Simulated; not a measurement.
A starting guess for SiSn:

```yaml
crystal:
  lattice:
    - [0.00000, 2.85786, 2.85786]
    - [2.85786, 0.00000, 2.85786]
    - [2.85786, 2.85786, 0.00000]
  atoms:
    - { symbol: Si, position: [0.00000, 0.00000, 0.00000] }
    - { symbol: Sn, position: [0.50000, 0.50000, 0.50000] }
```

Q: What pressure does PBE (plane waves, PAW) find here?

A: -2.1 GPa.

Q: Cell and atoms are relaxed under the start's symmetry. What changes?

A: The volume shrinks by 3.3 % and the energy changes by -5 meV/atom; space group Fm-3m. Structure at the end of this first relaxation, on a coarse k-mesh:
```yaml
crystal:
  lattice:
    - [0.00000, 2.82613, 2.82613]
    - [2.82613, 0.00000, 2.82613]
    - [2.82613, 2.82613, 0.00000]
  atoms:
    - { symbol: Si, position: [0.00000, 0.00000, 0.00000] }
    - { symbol: Sn, position: [0.50000, 0.50000, 0.50000] }
```

A made-up cell: these elements were put on the sites of a structure type; neither database checked (COD, Materials Project) lists it. Its standing as an ambient phase is unchecked. Symmetry was held in the PBE relaxation; its stability against distortions is not shown here. Scalar-relativistic: spin–orbit coupling is off unless named, which matters more the heavier the elements.

Potentials: the later of the program's two PAW sets.
